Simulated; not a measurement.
No spin polarisation and no zero-point or thermal motion.

The LDA input:
```yaml
crystal:
  lattice:
    - [4.1699391581, 0.0, 0.0]
    - [-2.084969579, 3.6112732432, 0.0]
    - [0.0, 0.0, 5.958181472]
  atoms:
    - { symbol: Tl, position: [0.3333333333, 0.6666666667, 0.7247196033] }
    - { symbol: Tl, position: [0.6666666667, 0.3333333333, 0.2752803967] }
    - { symbol: S, position: [0.0, 0.0, 0.0] }
kpoints:
  mp_grid: { grid: [12, 12, 4] }
  band_path:
    path:
      - [0.0, 0.0, 0.0]
      - [0.5, 0.0, 0.0]
      - [0.3333333333, 0.3333333333, 0.0]
      - [0.0, 0.0, 0.5]
      - [0.5, 0.0, 0.5]
      - [0.3333333333, 0.3333333333, 0.5]
    npoints: 1
hamiltonian:
  xc: lda
scf:
  occupations: { method: fermi_dirac, width: 0.02 }
  n_extra_bands: 4
output:
  forces: true
  stress: true
  eigenvalues: true
```

Main results, then, where recorded, the levels near the gap in eV from the Fermi energy (columns number the bands from 0), one row a point of the path (Γ, M, K, A, L, H):
```
Crystal: 3 atoms, lattice volume = 89.723 Å³
Symmetry: 12 space group operations
Space group: P-3m1 (ITA 164)
```
```
Basis set: ecut = 420 eV, 1693 PW (Γ)
k-points: 69 of 576
SCF 1 converged in 6 iterations: F = -23163.493678 eV  dr2 = 5.18e-8
Free energy (F): -23163.493678 eV
Internal energy: -23163.493099 eV  (E = F + TS)
E sigma→0 (E₀):  -23163.493388 eV
Entropy (-TS):   -0.000579 eV (-0.193 meV/atom)
Fermi energy:    7.197490 eV
--- Forces (eV/Å), atoms counted from 1 ---
  atom   1  Tl      0.00000      0.00000      0.15779
  atom   2  Tl      0.00000      0.00000    -0.15779
  atom   3  S       0.00000      0.00000      0.00000
--- Stress (GPa, compression-positive) ---
       -2.074069       0.000000       0.000000
        0.000000      -2.074069       0.000000
        0.000000       0.000000      -2.556724
  P = ⅓ Tr σ = -2.2350 GPa (-22.350 kbar)
```
```tsv
band_12	band_13	band_14	band_15	band_16	band_17	band_18
-6.085	-1.747	-1.747	0.510	0.551	3.446	3.446
-4.700	-3.144	-2.597	-1.926	-0.177	3.318	3.426
-6.263	-2.816	-1.671	-1.671	0.698	0.815	0.815
-4.051	-1.781	-1.781	-1.454	3.522	3.721	4.214
-5.621	-3.959	-2.410	-0.673	0.337	2.469	2.793
-5.947	-3.271	-3.022	-3.022	2.883	2.896	2.896
```

LDA gives no gap: the lowest nominally empty band dips 0.69 eV below the top of the last filled one (its bottom at M, the top at Γ), so the cell is a metal or semimetal at this level.

Task: Another run on the same cell gave
```
Basis set: ecut = 500 eV, 2283 PW (Γ)
k-points: 69 of 576
SCF 1 converged in 7 iterations: F = -23824.253150 eV  dr2 = 1.33e-8
Free energy (F): -23824.253150 eV
Internal energy: -23824.252551 eV  (E = F + TS)
E sigma→0 (E₀):  -23824.252851 eV
Entropy (-TS):   -0.000599 eV (-0.200 meV/atom)
Fermi energy:    7.673183 eV
--- Forces (eV/Å), atoms counted from 1 ---
  atom   1  Tl      0.00000      0.00000      0.00665
  atom   2  Tl      0.00000      0.00000    -0.00665
  atom   3  S       0.00000      0.00000      0.00000
--- Stress (GPa, compression-positive) ---
        0.977648       0.000000       0.000000
        0.000000       0.977648       0.000000
        0.000000       0.000000       1.005911
  P = ⅓ Tr σ = 0.9871 GPa (9.871 kbar)
```
```tsv
band_12	band_13	band_14	band_15	band_16	band_17	band_18
-6.455	-2.197	-2.197	0.263	0.693	3.545	3.545
-4.936	-3.562	-3.029	-2.256	-0.147	3.420	3.543
-6.621	-3.250	-2.018	-2.018	0.760	0.861	0.861
-4.193	-2.229	-2.229	-1.815	3.621	3.911	4.337
-5.917	-4.329	-2.855	-0.991	0.428	2.540	2.818
-6.294	-3.672	-3.335	-3.335	2.906	2.947	2.947
```
Which level of theory and mesh gave it?

Result: It is r2SCAN, on 12×12×4; the blocks that differ from the first input, but for the band path:
```yaml
hamiltonian:
  xc: r2scan
```
r2SCAN gives no gap: the lowest nominally empty band dips 0.41 eV below the top of the last filled one (its bottom at M, the top at Γ), so the cell is a metal or semimetal at this level. The mean pressure is +0.99 GPa (compression positive), so r2SCAN would enlarge the cell's volume.

Totals of different functionals can't be compared.

No spin-orbit coupling is included; it can move band edges with weight on the heavy atoms by tenths of an eV.

Run times: 5 timed runs behind this (inputs of 3 atoms) needed 7.3 to 95 s of wall time each (median 15 s), on 2 threads of Arm Neoverse N1. Of these: LDA single point, 7.3 s; r2SCAN single point, 21 s; r2SCAN+rVV10 relaxation, 95 s. Launch command: `dft run input.yaml --threads 2 --pin off --max-ram 2211MiB --backend cpu --events-out ev --progress --plain --runs-dir out`. The times give a sense of scale, and aren't a controlled comparison. The hosts were shared, and the program was a development build.
